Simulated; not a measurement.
A run. Input:

Input:
```yaml
crystal:
  lattice:
    - [0.0, 1.8937886393, 1.8937886393]
    - [1.8937886393, 0.0, 1.8937886393]
    - [1.8937886393, 1.8937886393, 0.0]
  atoms:
    - { symbol: Zn, position: [0.0, 0.0, 0.0] }
kpoints:
  mp_grid: { grid: [18, 18, 18] }
basis: { xc_grid: 2 }
hamiltonian:
  xc: lda
  pseudopotentials: { kind: paw }
scf:
  occupations: { method: gaussian, width: 0.1 }
relax:
  f_tol: 0.01
  max_steps: 60
  cell: { stress_tol: 0.015 }
output: { eigenvalues: true }
```

Output (shortened):

```
Pseudopotential: Zn, paw, valence charge 12
Functional definition: SPW92
Crystal: 1 atoms, lattice volume = 13.584 Å³
Basis set: ecut = 420 eV, 283 PW (Γ), exchange–correlation on 36×36×36 points (8 copies of the dense FFT grid, shifted against one another)
Bands: 10, of which v1, the nominal top of the filled ones, is band 6 counted from 1 (5 counted from 0)
Symmetry: 48 space group operations
Space group: Fm-3m (ITA 225), of the structure as read, at distance tolerance 2.4e-5 Å
k-points: 195 of 5832
SCF iter   1: F=—  HF=-3246.228333 eV  |F-HF|=—  |Δ(HF+E_count)|=         —  Δρ=5.70e-3  dr2=1.49e-3  ethr=1.77e-3  ⟨swp⟩=4.9  Hψ=12540  notcnv=0
preconditioner: auto → none
SCF iter   2: F=—  HF=-3246.228185 eV  |F-HF|=—  |Δ(HF+E_count)|=   1.49e-4  Δρ=1.80e-3  dr2=3.91e-4  ethr=1.24e-5  ⟨swp⟩=2.2  Hψ=4704  notcnv=0  defer=1
SCF iter   3: F=—  HF=-3246.228036 eV  |F-HF|=—  |Δ(HF+E_count)|=   1.48e-4  Δρ=1.44e-3  dr2=9.46e-5  ethr=3.25e-6  ⟨swp⟩=2.0  Hψ=3009  notcnv=0  defer=1
SCF iter   4: F=—  HF=-3246.228032 eV  |F-HF|=—  |Δ(HF+E_count)|=   4.37e-6  Δρ=3.51e-4  dr2=5.55e-6  ethr=7.89e-7  ⟨swp⟩=1.0  Hψ=1958  notcnv=0  defer=1
SCF iter   5: F=—  HF=-3246.228032 eV  |F-HF|=—  |Δ(HF+E_count)|=   1.48e-7  Δρ=4.81e-5  dr2=1.02e-7  ethr=4.63e-8  ⟨swp⟩=1.7  Hψ=2482  notcnv=0  defer=1
SCF iter   6: F=-3246.228032 eV  HF=-3246.228032 eV  |F-HF|=2.93e-10  |Δ(HF+E_count)|=   4.93e-9  Δρ=3.93e-6  dr2=7.09e-10  ethr=8.33e-10  ⟨swp⟩=4.7  Hψ=7581  notcnv=0
SCF 1 converged in 6 iterations: F = -3246.228032 eV  dr2 = 7.09e-10
relax step   1: F+E_penalty+E_count = -3246.22803193 eV  Δ(F+E_penalty+E_count) = +0.000e0 eV  max|allowed force component| = 0.000e0 eV/Å  Δτ_max = 0.0000 Å  P = -0.550 GPa  Ω = 13.584 Å³  (6 SCF iters, dr2 threshold 1.00e-7 eV, accepted)
Crystal: 1 atoms, lattice volume = 13.538 Å³
Basis set: ecut = 420 eV, 259 PW (Γ), exchange–correlation on 36×36×36 points (8 copies of the dense FFT grid, shifted against one another)
iter 1 solved again at ethr=1.49e-7 eV; its pass at ethr=3.10e-3 eV (dr2=1.79e-5 eV) is discarded
SCF iter   1: F=—  HF=-3246.228167 eV  |F-HF|=—  |Δ(HF+E_count)|=         —  Δρ=4.62e-4  dr2=1.96e-5  ethr=1.49e-7  ⟨swp⟩=2.1  Hψ=16892  notcnv=0
preconditioner: auto → none
SCF iter   2: F=—  HF=-3246.228162 eV  |F-HF|=—  |Δ(HF+E_count)|=   4.78e-6  Δρ=1.88e-4  dr2=1.89e-6  ethr=1.49e-7  ⟨swp⟩=2.0  Hψ=3067  notcnv=0
SCF iter   3: F=—  HF=-3246.228160 eV  |F-HF|=—  |Δ(HF+E_count)|=   2.03e-6  Δρ=5.50e-5  dr2=3.65e-7  ethr=1.58e-8  ⟨swp⟩=2.0  Hψ=3106  notcnv=0
SCF iter   4: F=-3246.228160 eV  HF=-3246.228160 eV  |F-HF|=2.67e-9  |Δ(HF+E_count)|=   1.85e-7  Δρ=7.44e-6  dr2=3.65e-9  ethr=8.33e-10  ⟨swp⟩=5.5  Hψ=9380  notcnv=0
SCF 2 converged in 4 iterations: F = -3246.228160 eV  dr2 = 3.65e-9
relax step   2: F+E_penalty+E_count = -3246.22815962 eV  Δ(F+E_penalty+E_count) = -1.277e-4 eV  max|allowed force component| = 0.000e0 eV/Å  Δτ_max = 0.0000 Å  P = -0.221 GPa  Ω = 13.538 Å³  energy of the carried Pulay correction = +1.608e-5 eV  (4 SCF iters, …
Crystal: 1 atoms, lattice volume = 13.506 Å³
iter 1 solved again at ethr=6.84e-8 eV; its pass at ethr=3.10e-3 eV (dr2=8.21e-6 eV) is discarded
SCF iter   1: F=—  HF=-3246.228195 eV  |F-HF|=—  |Δ(HF+E_count)|=         —  Δρ=3.10e-4  dr2=9.04e-6  ethr=6.84e-8  ⟨swp⟩=2.1  Hψ=16901  notcnv=0
preconditioner: auto → none
SCF iter   2: F=—  HF=-3246.228193 eV  |F-HF|=—  |Δ(HF+E_count)|=   2.27e-6  Δρ=1.32e-4  dr2=9.04e-7  ethr=6.84e-8  ⟨swp⟩=2.0  Hψ=3079  notcnv=0
SCF iter   3: F=—  HF=-3246.228192 eV  |F-HF|=—  |Δ(HF+E_count)|=   9.28e-7  Δρ=3.62e-5  dr2=1.63e-7  ethr=8.33e-10  ⟨swp⟩=6.1  Hψ=10912  notcnv=0
SCF iter   4: F=-3246.228192 eV  HF=-3246.228192 eV  |F-HF|=2.64e-9  |Δ(HF+E_count)|=   8.11e-8  Δρ=6.71e-6  dr2=2.27e-9  ethr=8.33e-10  ⟨swp⟩=5.0  Hψ=7733  notcnv=0
SCF 3 converged in 4 iterations: F = -3246.228192 eV  dr2 = 2.27e-9
relax step   3: F+E_penalty+E_count = -3246.22819163 eV  Δ(F+E_penalty+E_count) = -3.200e-5 eV  max|allowed force component| = 0.000e0 eV/Å  Δτ_max = 0.0000 Å  P = +0.003 GPa  Ω = 13.506 Å³  energy of the carried Pulay correction = +2.690e-5 eV  (4 SCF iters, …
Crystal: 1 atoms, lattice volume = 13.506 Å³
iter 1 solved again at ethr=1.73e-8 eV; its pass at ethr=3.10e-3 eV (dr2=2.08e-6 eV) is discarded
SCF iter   1: F=—  HF=-3246.228162 eV  |F-HF|=—  |Δ(HF+E_count)|=         —  Δρ=7.04e-6  dr2=2.59e-9  ethr=1.73e-8  ⟨swp⟩=3.1  Hψ=18680  notcnv=0
preconditioner: auto → none
SCF iter   2: F=—  HF=-3246.228163 eV  |F-HF|=—  |Δ(HF+E_count)|=   6.59e-7  Δρ=4.64e-6  dr2=1.87e-9  ethr=2.16e-11  ⟨swp⟩=2.3  Hψ=3253  notcnv=0
SCF iter   3: F=—  HF=-3246.228163 eV  |F-HF|=—  |Δ(HF+E_count)|=  1.64e-10  Δρ=3.12e-6  dr2=4.02e-10  ethr=1.56e-11  ⟨swp⟩=2.0  Hψ=2972  notcnv=0
SCF iter   4: F=—  HF=-3246.228163 eV  |F-HF|=—  |Δ(HF+E_count)|=  2.27e-11  Δρ=9.83e-7  dr2=2.64e-11  ethr=3.35e-12  ⟨swp⟩=2.0  Hψ=3025  notcnv=0
SCF iter   5: F=-3246.228163 eV  HF=-3246.228163 eV  |F-HF|=9.09e-13  |Δ(HF+E_count)|=  1.08e-10  Δρ=1.02e-8  dr2=5.82e-15  ethr=1.00e-12  ⟨swp⟩=4.0  Hψ=9191  notcnv=0
SCF 4 converged in 5 iterations: F = -3246.228163 eV  dr2 = 5.82e-15
relax step   4: F+E_penalty+E_count = -3246.22816306 eV  Δ(F+E_penalty+E_count) = +2.857e-5 eV  max|allowed force component| = 0.000e0 eV/Å  Δτ_max = 0.0000 Å  P = +0.000 GPa  Ω = 13.506 Å³  stress off target by 1.52e-4 GPa  SCF on the basis re-selected at …
basis re-selected at this cell: Δ(F+E_penalty+E_count) = +2.857e-5 eV, ΔP = -0.003 GPa vs the last step
SCF converged after 5 iterations
Stability not checked: this state was not tested for a lower state beside it, because too few of the mixer's solves of this state at the end of the SCF gave a …
Free energy (F): -3246.228163 eV
Harris-Foulkes:  -3246.228163 eV  (|F-HF|=9.09e-13)
Internal energy: -3246.226420 eV  (E = F + TS)
E sigma→0 (E₀):  -3246.227292 eV
Entropy (-TS):   -0.001743 eV (-1.743 meV/atom)
Fermi energy:    12.414979 eV
--- Per-component energies (eV) ---
  E_band       = 62.479709
  E_kinetic    = 132.659814
  E_local      = -1456.871482  (includes V_loc(G=0)·N_el)
  E_nonlocal   = 612.847281
  E_hartree    = 610.460346
  E_xc         = -136.915660
  E_vxc        = -55.238238  (∫ρ·V_xc dr)
  E_paw        = -1752.553425  (= ΣΔE_a)
  E_vpaw       = -391.837984  (= ΣTr[D̂ρ^β])
  E_aug_tail   = -0.000372  (compensation charges beyond the density's cutoff)
  E_ewald      = -1257.410064
  E_core_change = 1.557141  (= ΣΔE_core)
  E_smearing   = -0.001743  (= −TS)
  E_closure    = 0.000000  (closes the sum)
  Σ components = -3246.228163   (vs F -3246.228163, Δ=0.00e0)
  [band-id]    e_kinetic+e_local+e_nonlocal+2·e_hartree+e_vxc+e_vpaw+e_augmentation_tail = 62.479711   (vs E_band 62.479709, Δ=1.95e-6)
--- Forces (eV/Å), atoms counted from 1 ---
  atom   1  Zn     0.00000000     0.00000000     0.00000000
  max |Σ_I F_I| component: 0.0 eV/Å
--- Stress (GPa, compression-positive) ---
        0.000152       0.000000       0.000000
        0.000000       0.000152       0.000000
        0.000000       0.000000       0.000152
  P = ⅓ Tr σ = 0.0002 GPa (0.002 kbar)
--- Band table (eV; the first three rows and the last of 195) ---
  k-point 0: bands = ["1.1439", "4.4846", "4.4846", "4.4846", "4.9626", "4.9626", "31.9356", "32.1468", "32.1468", "32.1468"]
  k-point 1: bands = ["1.2450", "4.4742", "4.4979", "4.4979", "4.9585", "4.9585", "30.1034", "31.7865", "31.7865", "31.9749"]
  k-point 2: bands = ["1.5441", "4.4493", "4.5323", "4.5323", "4.9509", "4.9509", "27.2481", "31.1169", "31.1169", "31.9008"]
  k-point 194: bands = ["4.0160", "4.2125", "4.4796", "4.9982", "5.4024", "14.1296", "15.5203", "15.9265", "17.0192", "34.2749"]
--- Relaxed structure (3 steps of the walk, 3 accepted, 1 SCFs on fresh bases) ---
  F+E_penalty+E_count = -3246.22816306 eV   max|allowed force component| = 0.000e0 eV/Å   (the final SCF, on the basis selected at the relaxed cell)
  cell:  # Å, volume = 13.5064 Å³
    - [0.0, 1.8901820909535707, 1.8901820909535707]
    - [1.8901820909535707, 0.0, 1.8901820909535707]
    - [1.8901820909535707, 1.8901820909535707, 0.0]
  atoms:
    - { symbol: Zn, position: [0.0, 0.0, 0.0] }
```

Cost: around 10 core-seconds (rough) on shared cores.

The first step of the workflow began from a Materials Project structure, measured or hypothetical; the Crystallography Open Database copy checked does not list it. It is not the phase usual at ambient conditions (space group No. 194). The cell was relaxed with LDA under the symmetry of its start; its stability against distortions is not shown here.

Potentials: the later of the program's two PAW sets.

The program is a plane-wave DFT code.
